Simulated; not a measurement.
MgO (rock salt, space group No. 225) under volume change, the unnamed program at the PBEsol level (PAW), scaled uniformly.

```csv
V (Å³/atom),E − E(relaxed) (meV/atom),P (GPa),gap on the k-mesh (eV)
8.514,43.6,18.00,5.58
8.795,18.3,11.04,5.24
9.076,4.3,5.08,4.92
9.356,0.0,-0.03,4.62
9.637,[?],[?],[?]
9.918,[?],[?],[?]
10.198,32.2,-11.38,3.84
```

Complete the blanks.


- 9.637, E − E(relaxed) (meV/atom): 3.9
- 9.637, P (GPa): -4.40
- 9.637, gap on the k-mesh (eV): 4.34
- 9.918, E − E(relaxed) (meV/atom): 15.1
- 9.918, P (GPa): -8.15
- 9.918, gap on the k-mesh (eV): 4.08

What does a third-order Birch–Murnaghan fit give for V₀, B₀ and B′?

V₀ = 9.35 Å³/atom, B₀ = 157 GPa, B′ = 4.1.

How does the gap respond to pressure near equilibrium?

dE_g/d ln V ≈ -9.6 eV, so dE_g/dP = −(dE_g/d ln V)/B₀ ≈ 61 meV/GPa (for the gap sampled on this mesh).

Space group Fm-3m (rock salt). The cell was relaxed with PBEsol under the symmetry of its start; phonons on a q-mesh show no instability. The relaxation began from another structure, an orthorhombic cell of eight atoms, which turned into rock salt; the volume moved by -15 % on the way.

Potentials: the later of the program's two PAW sets.
